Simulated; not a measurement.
## Data sheet: K$_{3}$IO (DFT)

K₃IO:
```cif
data_IK3O
_chemical_formula_sum 'O1 I1 K3'
_space_group_name_H-M_alt 'Pm-3m'
_space_group_IT_number 221
_space_group_name_Hall '-P 4 2 3'
_cell_length_a 5.37540
_cell_length_b 5.37540
_cell_length_c 5.37540
_cell_angle_alpha 90.000
_cell_angle_beta 90.000
_cell_angle_gamma 90.000
loop_
_atom_site_label
_atom_site_type_symbol
_atom_site_symmetry_multiplicity
_atom_site_Wyckoff_symbol
_atom_site_fract_x
_atom_site_fract_y
_atom_site_fract_z
_atom_site_occupancy
O1 O 1 a 0.00000 0.00000 0.00000 1
I1 I 1 b 0.50000 0.50000 0.50000 1
K1 K 3 d 0.00000 0.00000 0.50000 1
```

Space group Pm-3m (No. 221), anti-perovskite; conventional cell a = b = c = 5.375 Å, α = β = γ = 90.00°.

Method: PBE in a plane-wave PAW code. Geometry: relaxed at this level of theory. Other levels are named where they apply.

### Cell and energy

| Quantity | Result |
|---|---|
| Volume per atom | 31.06 Å³ |
| Density | 2.78 g/cm³ |
| Formation energy from the elements (no fitted shifts) | -1.24 eV/atom |

### Electronic structure

| Item | Result |
|---|---|
| Band gap | 1.04 eV (direct) |
| Valence-band maximum | at Γ |
| Conduction-band minimum | at Γ |
| Electron effective mass | 0.32 mₑ (isotropic) |
| Hole effective mass, band 1 of 3 at the edge | 4.4 along [100], 4.4 along [110], 1.9 along [111] (mₑ) |
| Hole effective mass, band 2 of 3 at the edge | 4.4 along [100], 1.5 along [110], 1.9 along [111] (mₑ) |
| Hole effective mass, band 3 of 3 at the edge | 0.53 along [100], 0.69 along [110], 0.77 along [111] (mₑ) |

### Mechanics

| Item | Result |
|---|---|
| Bulk modulus (Birch–Murnaghan fit) | 18.5 GPa |
| Pressure derivative B′ | 4.6 |

The workflow started from an entry of the Crystallography Open Database (COD). Its standing as an ambient phase is unchecked. Symmetry was held in the PBE relaxation; its stability against distortions is not shown here. The references are the lowest solids computed at this level, not always the standard phases (solids in place of the gases). Scalar-relativistic: spin–orbit coupling is off unless named, which matters more the heavier the elements.

Potentials: the later of the program's two PAW sets.
